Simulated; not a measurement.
Input file for the program:

Input:
```yaml
crystal:
  lattice:
    - [3.6105001211, 0.0, 0.0]
    - [-1.8052500605, 3.1267848252, 0.0]
    - [0.0, 0.0, 33.0]
  periodic: [true, true, false]
  atoms:
    - { symbol: Se, position: [0.6666666667, 0.3333333333, 0.4515342] }
    - { symbol: Se, position: [0.0, 0.0, 0.5] }
    - { symbol: Se, position: [0.3333333333, 0.6666666667, 0.5484658] }
kpoints:
  mp_grid: { grid: [12, 12, 1] }
basis: { xc_grid: 2 }
hamiltonian:
  xc: pbe
  pseudopotentials: { kind: paw }
scf:
  occupations: { method: gaussian, width: 0.05 }
relax:
  f_tol: 0.02
  max_steps: 150
  cell: {}
output:
  eigenvalues: true
```

Output (shortened):

```
Pseudopotential: Se, paw, valence charge 16
Functional definition: PBE
Crystal: 3 atoms, lattice volume = 372.545 Å³
Basis set: ecut = 420 eV, 7191 PW (Γ), exchange–correlation on 50×50×450 points (8 copies of the dense FFT grid, shifted against one another)
Bands: 29, of which v1, the nominal top of the filled ones, is band 24 counted from 1 (23 counted from 0)
Symmetry: 12 space group operations
Space group: P-3m1 (ITA 164), of the structure as read, at distance tolerance 7.2e-5 Å
k-points: 19 of 144
SCF iter   1: F=—  HF=-16406.646549 eV  |F-HF|=—  |Δ(HF+E_count)|=         —  Δρ=1.49e-3  dr2=6.87e-3  ethr=1.77e-3  ⟨swp⟩=13.5  Hψ=3403  notcnv=0
preconditioner: auto → Resta (q_TF=auto, 1.939 Å⁻¹)
SCF iter   2: F=—  HF=-16406.644304 eV  |F-HF|=—  |Δ(HF+E_count)|=   2.25e-3  Δρ=6.64e-4  dr2=1.76e-3  ethr=1.43e-5  ⟨swp⟩=3.3  Hψ=1174  notcnv=0  defer=19
SCF iter   3: F=—  HF=-16406.644856 eV  |F-HF|=—  |Δ(HF+E_count)|=   5.52e-4  Δρ=3.61e-4  dr2=1.69e-3  ethr=3.67e-6  ⟨swp⟩=3.9  Hψ=1146  notcnv=0  defer=19
SCF iter   4: F=—  HF=-16406.644638 eV  |F-HF|=—  |Δ(HF+E_count)|=   2.18e-4  Δρ=7.72e-5  dr2=2.71e-5  ethr=3.52e-6  ⟨swp⟩=2.2  Hψ=654  notcnv=0  defer=19
SCF iter   5: F=—  HF=-16406.644689 eV  |F-HF|=—  |Δ(HF+E_count)|=   5.13e-5  Δρ=2.09e-5  dr2=1.67e-6  ethr=5.64e-8  ⟨swp⟩=3.9  Hψ=1197  notcnv=0  defer=19
SCF iter   6: F=—  HF=-16406.644691 eV  |F-HF|=—  |Δ(HF+E_count)|=   2.62e-6  Δρ=6.75e-6  dr2=4.66e-7  ethr=3.48e-9  ⟨swp⟩=3.1  Hψ=1173  notcnv=0  defer=19
iter 7 did not close the SCF: its close was put off until two iterations running show no level that it waits for move by more than its bar …
SCF iter   7: F=-16406.644692 eV  HF=-16406.644692 eV  |F-HF|=6.51e-8  |Δ(HF+E_count)|=   5.75e-7  Δρ=1.16e-6  dr2=5.74e-9  ethr=2.08e-10  ⟨swp⟩=15.3  Hψ=3106  notcnv=0
iter 8 did not close the SCF: its close was put off until two iterations running show no level that it waits for move by more than its bar …
SCF iter   8: F=-16406.644692 eV  HF=-16406.644692 eV  |F-HF|=3.23e-9  |Δ(HF+E_count)|=   6.39e-8  Δρ=3.86e-7  dr2=1.51e-9  ethr=1.20e-11  ⟨swp⟩=5.2  Hψ=2254  notcnv=0
SCF iter   9: F=-16406.644692 eV  HF=-16406.644692 eV  |F-HF|=6.95e-10  |Δ(HF+E_count)|=   3.18e-9  Δρ=7.60e-8  dr2=4.05e-11  ethr=3.15e-12  ⟨swp⟩=3.2  Hψ=1968  notcnv=0
SCF 1 converged in 9 iterations: F = -16406.644692 eV  dr2 = 4.05e-11
relax step   1: F+E_penalty+E_count = -16406.64469214 eV  Δ(F+E_penalty+E_count) = +0.000e0 eV  max|allowed force component| = 1.988e-1 eV/Å  Δτ_max = 0.0000 Å  P = +3.194 N/m  Ω = 372.545 Å³  fix = [c, alpha, beta]  reactions: c +0.000 N/m  (9 SCF iters, dr2 …
Crystal: 3 atoms, lattice volume = 395.166 Å³
Basis set: ecut = 420 eV, 7779 PW (Γ), exchange–correlation on 50×50×450 points (8 copies of the dense FFT grid, shifted against one another)
iter 1 solved again at ethr=7.09e-6 eV; its pass at ethr=3.10e-3 eV (dr2=3.40e-3 eV) is discarded
SCF iter   1: F=—  HF=-16406.717788 eV  |F-HF|=—  |Δ(HF+E_count)|=         —  Δρ=8.37e-4  dr2=3.54e-3  ethr=7.09e-6  ⟨swp⟩=3.0  Hψ=3658  notcnv=0
preconditioner: auto → Resta (q_TF=auto, 1.920 Å⁻¹)
SCF iter   2: F=—  HF=-16406.717220 eV  |F-HF|=—  |Δ(HF+E_count)|=   5.68e-4  Δρ=3.95e-4  dr2=7.83e-4  ethr=7.09e-6  ⟨swp⟩=2.0  Hψ=721  notcnv=0
SCF iter   3: F=—  HF=-16406.717274 eV  |F-HF|=—  |Δ(HF+E_count)|=   5.39e-5  Δρ=2.21e-4  dr2=5.07e-4  ethr=1.63e-6  ⟨swp⟩=3.8  Hψ=1130  notcnv=0
SCF iter   4: F=—  HF=-16406.717205 eV  |F-HF|=—  |Δ(HF+E_count)|=   6.87e-5  Δρ=5.84e-5  dr2=1.18e-5  ethr=1.06e-6  ⟨swp⟩=2.1  Hψ=646  notcnv=0
SCF iter   5: F=—  HF=-16406.717224 eV  |F-HF|=—  |Δ(HF+E_count)|=   1.88e-5  Δρ=1.94e-5  dr2=1.03e-6  ethr=2.46e-8  ⟨swp⟩=3.1  Hψ=869  notcnv=0
SCF iter   6: F=-16406.717225 eV  HF=-16406.717225 eV  |F-HF|=2.51e-8  |Δ(HF+E_count)|=   8.41e-7  Δρ=3.27e-6  dr2=4.57e-8  ethr=6.25e-10  ⟨swp⟩=12.2  Hψ=3140  notcnv=0
SCF 2 converged in 6 iterations: F = -16406.717225 eV  dr2 = 4.57e-8
relax step   2: F+E_penalty+E_count = -16406.71722472 eV  Δ(F+E_penalty+E_count) = -7.253e-2 eV  max|allowed force component| = 5.081e-2 eV/Å  Δτ_max = 0.0145 Å  P = +0.443 N/m  Ω = 395.166 Å³  energy of the carried Pulay correction = -2.646e-4 eV  fix = [c, …
Crystal: 3 atoms, lattice volume = 402.925 Å³
Basis set: ecut = 420 eV, 7923 PW (Γ), exchange–correlation on 50×50×450 points (8 copies of the dense FFT grid, shifted against one another)
iter 1 solved again at ethr=2.42e-6 eV; its pass at ethr=3.10e-3 eV (dr2=1.16e-3 eV) is discarded
SCF iter   1: F=—  HF=-16406.719181 eV  |F-HF|=—  |Δ(HF+E_count)|=         —  Δρ=5.59e-4  dr2=1.11e-3  ethr=2.42e-6  ⟨swp⟩=3.0  Hψ=3867  notcnv=0
preconditioner: auto → Resta (q_TF=auto, 1.914 Å⁻¹)
SCF iter   2: F=—  HF=-16406.718929 eV  |F-HF|=—  |Δ(HF+E_count)|=   2.53e-4  Δρ=2.62e-4  dr2=2.21e-4  ethr=2.32e-6  ⟨swp⟩=1.8  Hψ=629  notcnv=0
SCF iter   3: F=—  HF=-16406.718891 eV  |F-HF|=—  |Δ(HF+E_count)|=   3.83e-5  Δρ=5.67e-5  dr2=2.11e-5  ethr=4.61e-7  ⟨swp⟩=3.2  Hψ=844  notcnv=0
SCF iter   4: F=—  HF=-16406.718891 eV  |F-HF|=—  |Δ(HF+E_count)|=   2.63e-8  Δρ=3.51e-5  dr2=1.08e-5  ethr=4.39e-8  ⟨swp⟩=2.7  Hψ=1075  notcnv=0
SCF iter   5: F=—  HF=-16406.718889 eV  |F-HF|=—  |Δ(HF+E_count)|=   1.22e-6  Δρ=1.30e-5  dr2=9.20e-7  ethr=2.26e-8  ⟨swp⟩=2.2  Hψ=639  notcnv=0
SCF iter   6: F=-16406.718889 eV  HF=-16406.718889 eV  |F-HF|=3.94e-9  |Δ(HF+E_count)|=   1.92e-8  Δρ=3.13e-6  dr2=6.30e-8  ethr=5.87e-10  ⟨swp⟩=11.2  Hψ=3094  notcnv=0
SCF 3 converged in 6 iterations: F = -16406.718889 eV  dr2 = 6.30e-8
relax step   3: F+E_penalty+E_count = -16406.71888937 eV  Δ(F+E_penalty+E_count) = -1.665e-3 eV  max|allowed force component| = 1.233e-1 eV/Å  Δτ_max = 0.0363 Å  P = +0.168 N/m  Ω = 402.925 Å³  energy of the carried Pulay correction = -3.518e-4 eV  fix = [c, …
Crystal: 3 atoms, lattice volume = 401.971 Å³
Basis set: ecut = 420 eV, 7911 PW (Γ), exchange–correlation on 50×50×450 points (8 copies of the dense FFT grid, shifted against one another)
iter 1 solved again at ethr=4.36e-7 eV; its pass at ethr=3.10e-3 eV (dr2=2.09e-4 eV) is discarded
SCF iter   1: F=—  HF=-16406.720913 eV  |F-HF|=—  |Δ(HF+E_count)|=         —  Δρ=2.47e-4  dr2=2.00e-4  ethr=4.36e-7  ⟨swp⟩=3.1  Hψ=3050  notcnv=0
preconditioner: auto → Resta (q_TF=auto, 1.915 Å⁻¹)
SCF iter   2: F=—  HF=-16406.720874 eV  |F-HF|=—  |Δ(HF+E_count)|=   3.91e-5  Δρ=1.15e-4  dr2=4.20e-5  ethr=4.16e-7  ⟨swp⟩=2.4  Hψ=781  notcnv=0
SCF iter   3: F=—  HF=-16406.720879 eV  |F-HF|=—  |Δ(HF+E_count)|=   4.17e-6  Δρ=5.44e-5  dr2=3.24e-5  ethr=8.75e-8  ⟨swp⟩=2.7  Hψ=871  notcnv=0
SCF iter   4: F=—  HF=-16406.720873 eV  |F-HF|=—  |Δ(HF+E_count)|=   5.85e-6  Δρ=1.72e-5  dr2=8.95e-7  ethr=6.75e-8  ⟨swp⟩=2.5  Hψ=685  notcnv=0
SCF iter   5: F=-16406.720873 eV  HF=-16406.720873 eV  |F-HF|=5.58e-8  |Δ(HF+E_count)|=   3.68e-7  Δρ=3.78e-6  dr2=3.49e-8  ethr=6.25e-10  ⟨swp⟩=11.1  Hψ=2971  notcnv=0
SCF 4 converged in 5 iterations: F = -16406.720873 eV  dr2 = 3.49e-8
relax step   4: F+E_penalty+E_count = -16406.72087311 eV  Δ(F+E_penalty+E_count) = -1.984e-3 eV  max|allowed force component| = 8.163e-5 eV/Å  Δτ_max = 0.0172 Å  P = -0.006 N/m  Ω = 401.971 Å³  energy of the carried Pulay correction = -3.412e-4 eV  fix = [c, …
Crystal: 3 atoms, lattice volume = 401.971 Å³
Basis set: ecut = 420 eV, 7911 PW (Γ), exchange–correlation on 54×54×450 points (8 copies of the dense FFT grid, shifted against one another)
iter 1 solved again at ethr=1.17e-6 eV; its pass at ethr=3.10e-3 eV (dr2=5.62e-4 eV) is discarded
SCF iter   1: F=—  HF=-16406.697603 eV  |F-HF|=—  |Δ(HF+E_count)|=         —  Δρ=4.90e-4  dr2=2.80e-5  ethr=1.17e-6  ⟨swp⟩=4.6  Hψ=4884  notcnv=0
preconditioner: auto → Resta (q_TF=auto, 1.915 Å⁻¹)
SCF iter   2: F=—  HF=-16406.713005 eV  |F-HF|=—  |Δ(HF+E_count)|=   1.54e-2  Δρ=2.46e-4  dr2=6.28e-6  ethr=5.83e-8  ⟨swp⟩=3.3  Hψ=1045  notcnv=0
SCF iter   3: F=—  HF=-16406.720014 eV  |F-HF|=—  |Δ(HF+E_count)|=   7.01e-3  Δρ=7.46e-5  dr2=1.34e-6  ethr=1.31e-8  ⟨swp⟩=3.6  Hψ=952  notcnv=0
SCF iter   4: F=—  HF=-16406.721070 eV  |F-HF|=—  |Δ(HF+E_count)|=   1.06e-3  Δρ=1.59e-5  dr2=9.85e-7  ethr=2.80e-9  ⟨swp⟩=2.9  Hψ=888  notcnv=0
SCF iter   5: F=—  HF=-16406.721138 eV  |F-HF|=—  |Δ(HF+E_count)|=   6.82e-5  Δρ=4.41e-6  dr2=1.46e-7  ethr=2.05e-9  ⟨swp⟩=2.3  Hψ=703  notcnv=0
SCF iter   6: F=—  HF=-16406.721143 eV  |F-HF|=—  |Δ(HF+E_count)|=   5.64e-6  Δρ=9.75e-7  dr2=4.24e-9  ethr=3.05e-10  ⟨swp⟩=2.8  Hψ=726  notcnv=0
SCF iter   7: F=—  HF=-16406.721144 eV  |F-HF|=—  |Δ(HF+E_count)|=   8.97e-7  Δρ=1.89e-7  dr2=2.57e-10  ethr=8.83e-12  ⟨swp⟩=2.9  Hψ=1084  notcnv=0
SCF iter   8: F=-16406.721144 eV  HF=-16406.721144 eV  |F-HF|=1.25e-9  |Δ(HF+E_count)|=   1.71e-8  Δρ=5.29e-8  dr2=1.51e-11  ethr=1.00e-12  ⟨swp⟩=11.2  Hψ=3818  notcnv=0
SCF 5 converged in 8 iterations: F = -16406.721144 eV  dr2 = 1.51e-11
relax step   5: F+E_penalty+E_count = -16406.72114432 eV  Δ(F+E_penalty+E_count) = -2.712e-4 eV  max|allowed force component| = 1.017e-4 eV/Å  Δτ_max = 0.0000 Å  P = -0.009 N/m  Ω = 401.971 Å³  fix = [c, alpha, beta]  reactions: c  0.000 N/m  stress off …
basis re-selected at this cell: Δ(F+E_penalty+E_count) = -2.712e-4 eV, ΔP = -0.003 N/m vs the last step
the relaxation is at rest under the 12 symmetry operations that the run kept from its start: a minimum is not shown …
SCF converged after 8 iterations
Free energy (F): -16406.721144 eV
Harris-Foulkes:  -16406.721144 eV  (|F-HF|=1.25e-9)
Internal energy: -16406.721144 eV  (E = F + TS)
E sigma→0 (E₀):  -16406.721144 eV
Fermi energy:    -5.315101 eV
--- Per-component energies (eV) ---
  E_band       = -1813.930567
  E_kinetic    = 349.540190
  E_local      = -121526.800668  (includes V_loc(G=0)·N_el)
  E_nonlocal   = -1781.961736
  E_hartree    = 60392.901047
  E_xc         = -310.150951
  E_vxc        = -291.152797  (∫ρ·V_xc dr)
  E_paw        = -5736.875045  (= ΣΔE_a)
  E_vpaw       = 650.644444  (= ΣTr[D̂ρ^β])
  E_aug_tail   = -0.001819  (compensation charges beyond the density's cutoff)
  E_ewald      = 52206.627837
  E_smearing   =  0.000000  (= −TS)
  E_closure    =  0.000000  (closes the sum)
  Σ components = -16406.721144   (vs F -16406.721144, Δ=0.00e0)
  [band-id]    e_kinetic+e_local+e_nonlocal+2·e_hartree+e_vxc+e_vpaw+e_augmentation_tail = -1813.930291   (vs E_band -1813.930567, Δ=2.76e-4)
--- Forces (eV/Å), atoms counted from 1 ---
  atom   1  Se     0.00000000     0.00000000    -0.00010171
  atom   2  Se     0.00000000     0.00000000     0.00000000
  atom   3  Se     0.00000000     0.00000000     0.00010171
  max |Σ_I F_I| component: 4.63e-18 eV/Å
--- 2D stress c σ (N/m, compression-positive) ---
       -0.008837       0.000000       0.000000
        0.000000      -0.008837       0.000000
        0.000000       0.000000       0.000000
  P = ½ c Tr σ = -0.0088 N/m
--- Band table (eV; the first three rows and the last of 19) ---
  k-point 0: bands = ["-54.7231", "-54.7197", "-54.7197", "-54.7155", "-54.7155", "-52.9064", "-52.9064", "-52.9062", "-52.9062", "-52.8904", "-52.8904", "-52.8904", "-52.8904", "-52.8850", "-52.8849", "-21.4962", "-18.3131", "-15.4400", "-8.2304", "-8.2304", …
  k-point 1: bands = ["-54.7231", "-54.7197", "-54.7197", "-54.7155", "-54.7154", "-52.9064", "-52.9063", "-52.9062", "-52.9061", "-52.8905", "-52.8905", "-52.8904", "-52.8903", "-52.8850", "-52.8849", "-21.4228", "-18.2669", "-15.5176", "-8.7537", "-8.3929", …
  k-point 2: bands = ["-54.7230", "-54.7197", "-54.7197", "-54.7154", "-54.7153", "-52.9064", "-52.9062", "-52.9062", "-52.9060", "-52.8906", "-52.8906", "-52.8904", "-52.8903", "-52.8849", "-52.8849", "-21.2062", "-18.1381", "-15.7598", "-9.5740", "-8.7557", …
  k-point 18: bands = ["-54.7227", "-54.7197", "-54.7197", "-54.7151", "-54.7151", "-52.9060", "-52.9059", "-52.9058", "-52.9058", "-52.8910", "-52.8906", "-52.8906", "-52.8905", "-52.8846", "-52.8846", "-19.2537", "-17.7329", "-17.7329", "-10.7025", …
--- Relaxed structure (4 steps of the walk, 4 accepted, 1 SCFs on fresh bases) ---
  F+E_penalty+E_count = -16406.72114432 eV   max|allowed force component| = 1.017e-4 eV/Å   (the final SCF, on the basis selected at the relaxed cell)
  cell:  # Å, volume = 401.9712 Å³
    - [3.7503791099316106, -2.998589211671604e-11, 7.075859357012007e-83]
    - [-1.8751895549398367, 3.2479235830382396, 3.0848002014917135e-82]
    - [6.467341115119602e-82, 3.629081658350498e-81, 33.0]
  atoms:
    - { symbol: Se, position: [0.6666666666666664, 0.3333333333333332, 0.45255108560387] }
    - { symbol: Se, position: [0.0, 0.0, 0.49999999999999994] }
    - { symbol: Se, position: [0.33333333333333326, 0.6666666666666666, 0.5474489143961299] }
```

Cost: about 80 core-seconds (a rough figure) on shared cores.

The layer was typed in or built on a layer type; whether it exists free-standing was not checked. The cell was relaxed with PBE under the symmetry of its start; whether a distortion lowers the energy is not shown. Spin–orbit coupling is left out wherever it is not named.

Potentials: the later of the program's two PAW sets.

The program is a plane-wave DFT code.
